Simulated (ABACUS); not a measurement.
A self-consistent single point of TiSi2 (Fddd, 6 atoms in the cell; from Materials Project mp-2582, changed as shown).

```xyz
6
Lattice="0.0000 4.0352 4.1776 2.3417 0.0000 4.1776 2.3417 4.0352 0.0000" Properties=species:S:1:pos:R:3 pbc="T T T"
Ti     2.3417     4.0352     4.1776
Ti     3.5126     6.0527     6.2665
Si     2.3417     6.7583     4.1776
Si     2.3417     1.3120     4.1776
Si     1.1709     3.3296     2.0888
Si     1.1709     0.7056     2.0888
```

Computed with LDA (PW92), PseudoDojo 0.4 standard norm-conserving LDA (tails mended) pseudopotentials (plane waves; ABACUS).

ABACUS settings:

- KPT: Gamma 8 8 8 0 0 0
- basis_type: pw
- dft_functional: PWLDA
- ecutwfc: 84 Ry
- smearing_method: fd
- smearing_sigma: 0.00734986 Ry
- potentials: PseudoDojo 0.4 standard norm-conserving LDA (tails mended)
- symmetry: 1
- symmetry_prec: 1e-05
- ks_solver: dav
- scf_nmax: 100
- scf_thr: 1.0e-09 Ry
- mixing_type: broyden
- mixing_beta: 0.7

Question: Estimate, at this level of theory: pressure and largest force (vector length).

Answer: The run gave:

Pressure: 4.28 GPa
Largest force (vector length): 0.107 eV/Å

For comparison: a first run was changed to give this one (lattice scaled by 0.98), and from it to this one the free energy drops by 3.7 meV/atom, the pressure goes from -5.24 to 4.28 GPa and the largest force goes from 0.068 to 0.107 eV/Å.

The structure comes from a collection of computed structures, made at another level of theory; the collection holds predicted forms beside known ones.

Cost on one core: around 6 core-minutes (rough).

“Tails mended”: in these copies of the files the far tail of each local potential was reset to the Coulomb form.
